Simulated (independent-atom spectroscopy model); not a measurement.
Electron backscattering and penetration of Sm₅Si₂B₈

Material: Sm₅Si₂B₈, density 6.565 g/cm³ (from a DFT-relaxed cell). Monte Carlo simulation with 6000 electron tracks, free-atom Dirac elastic cross sections and the Joy-Luo stopping power; no straggling, secondaries or channelling.

Input settings:

```yaml
task: "sem"
elements: ["Sm", "Si", "B"]
counts: [5, 2, 8]
density: 6.565   # g/cm^3
beam_energy: [5, 25, 50]   # keV
tilt: 60   # deg
```

Beam tilt 60° from the normal.

```
beam (keV)  backscatter coefficient  mean exit energy / beam energy  depth holding 99 % of tracks (nm)  median deposition depth (nm)  radius holding 90 % of exits (nm)
         5                     0.54                            0.77                                150                            36                                 90
        25                     0.58                            0.81                               1900                           500                               1100
        50                     0.59                            0.82                               5800                          1500                               3300
```

Run: 2.1 s of CPU time on 1 thread of Intel(R) Xeon(R) Processor @ 2.60GHz (shared host), peak memory 0.87 GiB.
